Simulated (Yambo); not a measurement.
Yambo run on GaAl₃N₄ (space group Pm, No. 6). The wavefunctions are PBE (stringent potentials; pw.x of Quantum ESPRESSO, ONCV potentials, scalar-relativistic) ones on a 2×4×2 mesh (25 occupied bands); a = 5.044 Å, b = 3.130 Å, c = 5.418 Å, α = γ = 90.00°, β = 90.04°.

Yambo input:

```
rim_cut
HF_and_locXC
RandQpts= 1000000
RandGvec= 1 Ry
EXXRLvcs= 114 Ry
VXCRLvcs= 456 Ry
% QPkrange
 1 | 1 | 25 | 26 |
 6 | 6 | 25 | 26 |
 8 | 8 | 25 | 26 |
 11 | 11 | 25 | 26 |
%
```

k points by index: 1 = Γ, 6 = (0, -0.5, -0.5), 8 = (-0.5, 0, -0.5), 11 = (-0.5, -0.5, 0).

Resulting energies as the program prints them:

```
#    K-point    Band    Eo [eV]    Ehf [eV]    Vxc [eV]    Vnlxc [eV]
#
    1    25    0.000000    -3.762991    -17.50504    -21.26803
    1    26    3.566228    8.092285    -13.28926    -8.763203
    6    25    -0.632740    -4.608130    -17.17506    -21.15045
    6    26    5.316000    10.08970    -10.90519    -6.131493
    8    25    -0.730231    -4.627116    -17.37771    -21.27459
    8    26    5.963228    11.04289    -12.76428    -7.684615
    11    25    -0.883636    -4.716716    -17.02219    -20.85527
    11    26    6.231569    11.27961    -12.30493    -7.256893
```
Exchange alone, without screening.

Spin-orbit coupling is not included.

Geometry relaxed with PBEsol.

The structure is a Materials Project entry; no match was found in the copy of COD used, and its stability was not checked.
